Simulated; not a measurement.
## CsVO3, a known structure type with other elements, at an estimated volume

```xyz
5
Lattice="-4.0901 0.0000 0.0000 0.0000 -2.9137 2.9240 0.0000 2.9137 2.9240" Properties=species:S:1:pos:R:3 pbc="T T T"
Cs    0.0000    0.0000    0.0000
V    -2.0450    0.0000    3.0234
O     0.0000    0.0000    2.8597
O    -2.0450   -1.4213    4.3768
O    -2.0450    1.4213    4.3768
```

The numbers come from plane-wave PAW DFT: PBE, no spin polarisation, 420 eV, 6×6×6 Γ-centred k points, cold occupations (width 0.0139 eV). Nothing was relaxed.

What do density and ELF say about some of the short contacts?

V–O at 1.96 Å: least valence density 0.70 e/Å³ and ELF 0.21 there. Cs–O at 2.86 Å: least valence density 0.16 e/Å³ and ELF 0.08 there, a closed-shell (ionic or weak) contact. Both are smooth PAW fields, read partly inside the augmentation spheres.

Metal or insulator? Give the gap.

The gap is 0.37 eV, direct at the points sampled.

What is the formation energy?

-1.69 eV an atom against the elements' usual phases (free molecules for gases, crystals otherwise, with no correction for O₂ or N₂), so it is bound against them; other compounds may still compete. Relaxing would lower it.

Is the cell too large or too small?

The pressure is -10.1 GPa (compression positive), so with the atoms held at these fractions the cell would first shrink; the forces are large, so a full relaxation may end otherwise.

Give the Bader charges.

Bader charges in e: Cs +0.86, V +2.12, O -0.99. In the mean V gives up most and O takes most.

Origin: a known structure type with other elements, at an estimated volume, so it need not be a known compound. Caveats: no spin polarisation, so a magnetic state may lie lower; atoms or cell far from equilibrium.

Run time: the run behind this (5 atoms in its input) took 41 s (wall time) on one thread (processor not recorded). The program was a development build.
